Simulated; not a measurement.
Consider the following.

AlN:
```cif
data_Al6N6
_chemical_formula_sum 'Al6 N6'
_space_group_name_H-M_alt 'Pm-3n'
_space_group_IT_number 223
_space_group_name_Hall '-P 4n 2 3'
_cell_length_a 5.32876
_cell_length_b 5.32876
_cell_length_c 5.32876
_cell_angle_alpha 90.000
_cell_angle_beta 90.000
_cell_angle_gamma 90.000
loop_
_atom_site_label
_atom_site_type_symbol
_atom_site_symmetry_multiplicity
_atom_site_Wyckoff_symbol
_atom_site_fract_x
_atom_site_fract_y
_atom_site_fract_z
_atom_site_occupancy
Al1 Al 6 c 0.00000 0.50000 0.25000 1
N1 N 6 d 0.00000 0.25000 0.50000 1
```

This is the r²SCAN-relaxed structure.

All from r²SCAN (plane waves, PAW), unless another level is named. Estimate the Bader charges.

Al +2.49, N -2.49 e.

The start of the workflow was typed in or built on a structure type; neither database checked (COD, Materials Project) lists it. It is not the phase usual at ambient conditions (space group No. 186, 216). The cell was relaxed with r²SCAN under the symmetry of its start; its stability against distortions is not shown here.

Potentials: the later of the program's two PAW sets.
